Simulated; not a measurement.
**Computed properties of In₂Au**

In$_{2}$Au:
```cif
data_Au4In8
_chemical_formula_sum 'Au4 In8'
_space_group_name_H-M_alt 'Fm-3m'
_space_group_IT_number 225
_space_group_name_Hall '-F 4 2 3'
_cell_length_a 6.69133
_cell_length_b 6.69133
_cell_length_c 6.69133
_cell_angle_alpha 90.000
_cell_angle_beta 90.000
_cell_angle_gamma 90.000
loop_
_atom_site_label
_atom_site_type_symbol
_atom_site_symmetry_multiplicity
_atom_site_Wyckoff_symbol
_atom_site_fract_x
_atom_site_fract_y
_atom_site_fract_z
_atom_site_occupancy
Au1 Au 4 a 0.00000 0.00000 0.00000 1
In1 In 8 c 0.25000 0.25000 0.25000 1
```
(The calculation used a cell of 3 atoms; values per cell refer to that cell.)

Space group Fm-3m (No. 225), fluorite or antifluorite type; conventional cell a = b = c = 6.691 Å, α = β = γ = 90.00°.

Method: PBE (plane waves, PAW). Geometry: relaxed at this level of theory. Other levels are named where they apply.

**Cell and energy**

- Volume per atom = 24.97 Å³
- Density = 9.46 g/cm³
- Formation energy from the elements (no fitted shifts) = -243 meV/atom

**Electronic structure**

- Electronic character = metallic (no gap)
- Density of states at the Fermi level = 0.35 states/eV per atom (mean over ±0.08 eV)

**Mechanics**

- Bulk modulus (Birch–Murnaghan fit): 52.3 GPa
- Pressure derivative B′: 5.7

The workflow started from an entry of the Crystallography Open Database (COD). Its standing as an ambient phase is unchecked. The PBE relaxation kept the symmetry of its start; whether a distortion lowers the energy is not shown. The references are the lowest solids computed at this level, not always the standard phases. Spin–orbit coupling is left out wherever it is not named.

Potentials: the later of the program's two PAW sets.
